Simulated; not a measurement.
Input file for the program:

Input:
```yaml
crystal:
  lattice:
    - [3.321043498, 0.0, 0.0]
    - [-1.660521749, 2.8761080364, 0.0]
    - [0.0, 0.0, 14.831331687]
  atoms:
    - { symbol: Mo, position: [0.6666666667, 0.3333333333, 0.75] }
    - { symbol: Mo, position: [0.3333333333, 0.6666666667, 0.25] }
    - { symbol: Se, position: [0.3333333333, 0.6666666667, 0.8625199529] }
    - { symbol: Se, position: [0.6666666667, 0.3333333333, 0.1374800471] }
    - { symbol: Se, position: [0.6666666667, 0.3333333333, 0.3625199529] }
    - { symbol: Se, position: [0.3333333333, 0.6666666667, 0.6374800471] }
kpoints:
  mp_grid: { grid: [10, 10, 2] }
basis: { xc_grid: 2 }
hamiltonian:
  xc: pbe
  pseudopotentials: { kind: paw }
scf:
  occupations: { method: gaussian, width: 0.01 }
relax:
  f_tol: 0.01
  max_steps: 60
  cell: { stress_tol: 0.008 }
output: { eigenvalues: true }
```

Output (shortened):

```
Pseudopotential: Mo, paw, valence charge 14
Pseudopotential: Se, paw, valence charge 16
Functional definition: PBE
Crystal: 6 atoms, lattice volume = 141.664 Å³
Basis set: ecut = 420 eV, 2821 PW (Γ), exchange–correlation on 48×48×200 points (8 copies of the dense FFT grid, shifted against one another)
Bands: 56, of which v1, the nominal top of the filled ones, is band 46 counted from 1 (45 counted from 0)
Symmetry: 24 space group operations
Space group: P63/mmc (ITA 194), of the structure as read, at distance tolerance 5.2e-5 Å
k-points: 28 of 200
SCF 1 converged in 8 iterations: F = -31792.465155 eV  dr2 = 1.86e-8
relax step   1: F+E_penalty+E_count = -31792.46515488 eV  Δ(F+E_penalty+E_count) = +0.000e0 eV  max|allowed force component| = 3.698e-3 eV/Å  Δτ_max = 0.0000 Å  P = -0.005 GPa  Ω = 141.664 Å³  (8 SCF iters, dr2 threshold 1.00e-7 eV, accepted)
Crystal: 6 atoms, lattice volume = 141.856 Å³
SCF 2 converged in 7 iterations: F = -31792.465190 eV  dr2 = 7.26e-10
relax step   2: F+E_penalty+E_count = -31792.46518957 eV  Δ(F+E_penalty+E_count) = -3.470e-5 eV  max|allowed force component| = 3.702e-3 eV/Å  Δτ_max = 0.0028 Å  P = +0.031 GPa  Ω = 141.856 Å³  energy of the carried Pulay correction = -2.299e-5 eV  (7 SCF …
Crystal: 6 atoms, lattice volume = 142.923 Å³
Basis set: ecut = 420 eV, 2823 PW (Γ), exchange–correlation on 48×48×200 points (8 copies of the dense FFT grid, shifted against one another)
SCF 3 converged in 8 iterations: F = -31792.465255 eV  dr2 = 2.36e-9
relax step   3: F+E_penalty+E_count = -31792.46525491 eV  Δ(F+E_penalty+E_count) = -6.534e-5 eV  max|allowed force component| = 1.092e-2 eV/Å  Δτ_max = 0.0139 Å  P = +0.110 GPa  Ω = 142.923 Å³  energy of the carried Pulay correction = -1.512e-4 eV  (8 SCF …
Crystal: 6 atoms, lattice volume = 144.536 Å³
Basis set: ecut = 420 eV, 2859 PW (Γ), exchange–correlation on 48×48×200 points (8 copies of the dense FFT grid, shifted against one another)
SCF 4 converged in 8 iterations: F = -31792.465111 eV  dr2 = 3.36e-9
relax step   4: F+E_penalty+E_count = -31792.46511106 eV  Δ(F+E_penalty+E_count) = +1.439e-4 eV  max|allowed force component| = 2.595e-2 eV/Å  Δτ_max = 0.0175 Å  P = +0.060 GPa  Ω = 144.536 Å³  energy of the carried Pulay correction = -3.399e-4 eV  (8 SCF …
Crystal: 6 atoms, lattice volume = 144.381 Å³
SCF 5 converged in 5 iterations: F = -31792.465235 eV  dr2 = 8.38e-8
relax step   5: F+E_penalty+E_count = -31792.46523478 eV  Δ(F+E_penalty+E_count) = -1.237e-4 eV  max|allowed force component| = 5.798e-3 eV/Å  Δτ_max = 0.0021 Å  P = +0.026 GPa  Ω = 144.381 Å³  energy of the carried Pulay correction = -3.224e-4 eV  (5 SCF …
Crystal: 6 atoms, lattice volume = 144.479 Å³
SCF 6 converged in 6 iterations: F = -31792.465229 eV  dr2 = 3.53e-9
relax step   6: F+E_penalty+E_count = -31792.46522946 eV  Δ(F+E_penalty+E_count) = +5.326e-6 eV  max|allowed force component| = 1.114e-4 eV/Å  Δτ_max = 0.0007 Å  P = +0.001 GPa  Ω = 144.479 Å³  energy of the carried Pulay correction = -3.340e-4 eV  (6 SCF …
Crystal: 6 atoms, lattice volume = 144.657 Å³
Basis set: ecut = 420 eV, 2871 PW (Γ), exchange–correlation on 48×48×200 points (8 copies of the dense FFT grid, shifted against one another)
SCF 7 converged in 10 iterations: F = -31792.465210 eV  dr2 = 1.01e-13
relax step   7: F+E_penalty+E_count = -31792.46521039 eV  Δ(F+E_penalty+E_count) = +1.906e-5 eV  max|allowed force component| = 3.164e-4 eV/Å  Δτ_max = 0.0020 Å  P =  0.000 GPa  Ω = 144.657 Å³  energy of the carried Pulay correction = -3.549e-4 eV  (10 SCF iters, accepted)
Crystal: 6 atoms, lattice volume = 144.716 Å³
SCF 8 converged in 9 iterations: F = -31792.465204 eV  dr2 = 3.91e-13
relax step   8: F+E_penalty+E_count = -31792.46520364 eV  Δ(F+E_penalty+E_count) = +6.749e-6 eV  max|allowed force component| = 1.433e-5 eV/Å  Δτ_max = 0.0007 Å  P = +0.000 GPa  Ω = 144.716 Å³  energy of the carried Pulay correction = -3.618e-4 eV  (9 SCF iters, accepted)
Crystal: 6 atoms, lattice volume = 144.716 Å³
Basis set: ecut = 420 eV, 2871 PW (Γ), exchange–correlation on 48×48×216 points (8 copies of the dense FFT grid, shifted against one another)
SCF 9 converged in 9 iterations: F = -31792.465563 eV  dr2 = 1.57e-13
relax step   9: F+E_penalty+E_count = -31792.46556332 eV  Δ(F+E_penalty+E_count) = -3.597e-4 eV  max|allowed force component| = 3.985e-5 eV/Å  Δτ_max = 0.0000 Å  P = -0.001 GPa  Ω = 144.716 Å³  stress off target by 1.69e-3 GPa  SCF on the basis re-selected at …
SCF converged after 9 iterations
Free energy (F): -31792.465563 eV
Harris-Foulkes:  -31792.465563 eV  (|F-HF|=0.00e0)
Internal energy: -31792.465563 eV  (E = F + TS)
E sigma→0 (E₀):  -31792.465563 eV
Fermi energy:    9.945127 eV
--- Per-component energies (eV) ---
  E_band       = -1885.751383
  E_kinetic    = 1356.076974
  E_local      = -15561.127947  (includes V_loc(G=0)·N_el)
  E_nonlocal   = -2095.873684
  E_hartree    = 7339.928552
  E_xc         = -784.378693
  E_vxc        = -851.509451  (∫ρ·V_xc dr)
  E_paw        = -14048.361751  (= ΣΔE_a)
  E_vpaw       = 586.827858  (= ΣTr[D̂ρ^β])
  E_aug_tail   = -0.002242  (compensation charges beyond the density's cutoff)
  E_ewald      = -7998.726773
  E_smearing   =  0.000000  (= −TS)
  E_closure    =  0.000000  (closes the sum)
  Σ components = -31792.465563   (vs F -31792.465563, Δ=0.00e0)
--- Forces (eV/Å), atoms counted from 1 ---
  atom   1  Mo     0.00000000     0.00000000     0.00000000
  atom   2  Mo     0.00000000     0.00000000     0.00000000
  atom   3  Se     0.00000000     0.00000000    -0.00003985
  atom   4  Se     0.00000000     0.00000000     0.00003985
  atom   5  Se     0.00000000     0.00000000    -0.00003985
  atom   6  Se     0.00000000     0.00000000     0.00003985
  max |Σ_I F_I| component: 2.31e-18 eV/Å
--- Stress (GPa, compression-positive) ---
       -0.000996       0.000000       0.000000
        0.000000      -0.000996       0.000000
        0.000000       0.000000      -0.001693
  P = ⅓ Tr σ = -0.0012 GPa (-0.012 kbar)
--- Band table (eV; the first three rows and the last of 28) ---
  k-point 0: bands = ["-51.6277", "-51.6277", "-38.1584", "-38.1584", "-38.1584", "-38.1584", "-38.1581", "-38.1581", "-38.1581", "-38.1581", "-38.1178", "-38.1178", "-38.1178", "-38.1178", "-38.1168", "-38.1168", "-38.1168", "-38.1168", "-38.1020", …
  k-point 1: bands = ["-51.6277", "-51.6277", "-38.1584", "-38.1584", "-38.1584", "-38.1584", "-38.1581", "-38.1581", "-38.1581", "-38.1581", "-38.1178", "-38.1178", "-38.1178", "-38.1178", "-38.1168", "-38.1168", "-38.1168", "-38.1168", "-38.1020", …
  k-point 2: bands = ["-51.6257", "-51.6257", "-38.1583", "-38.1583", "-38.1581", "-38.1581", "-38.1580", "-38.1580", "-38.1577", "-38.1577", "-38.1178", "-38.1178", "-38.1178", "-38.1178", "-38.1170", "-38.1170", "-38.1169", "-38.1169", "-38.1019", …
  k-point 27: bands = ["-51.6046", "-51.6046", "-38.1568", "-38.1568", "-38.1562", "-38.1562", "-38.1555", "-38.1555", "-38.1553", "-38.1553", "-38.1191", "-38.1191", "-38.1185", "-38.1185", "-38.1178", "-38.1178", "-38.1174", "-38.1174", "-38.1001", …
--- Relaxed structure (8 steps of the walk, 8 accepted, 1 SCFs on fresh bases) ---
  F+E_penalty+E_count = -31792.46556332 eV   max|allowed force component| = 3.985e-5 eV/Å   (the final SCF, on the basis selected at the relaxed cell)
  cell:  # Å, volume = 144.7161 Å³
    - [3.320582102645386, 0.0, 0.0]
    - [-1.660291051322693, 2.875708456242851, 0.0]
    - [0.0, 0.0, 15.155060419172015]
  atoms:
    - { symbol: Mo, position: [0.6666666666666666, 0.33333333333333337, 0.75] }
    - { symbol: Mo, position: [0.33333333333333337, 0.6666666666666667, 0.25] }
    - { symbol: Se, position: [0.33333333333333337, 0.6666666666666667, 0.8601175495443748] }
    - { symbol: Se, position: [0.6666666666666666, 0.33333333333333337, 0.1398824504556254] }
    - { symbol: Se, position: [0.6666666666666666, 0.33333333333333337, 0.3601175495443746] }
    - { symbol: Se, position: [0.33333333333333337, 0.6666666666666667, 0.6398824504556252] }
```

Cost: about 110 core-seconds (a rough figure) on shared cores.

Space group P6_3/mmc. Symmetry was held in the PBE relaxation. The run is not spin-polarised. A crystal of weakly bound layers computed without a dispersion correction: the cell and the soft elastic constants depend strongly on that. Scalar-relativistic: spin–orbit coupling is off unless named, which matters more the heavier the elements.

Potentials: the later of the program's two PAW sets.

The program is a plane-wave DFT code.
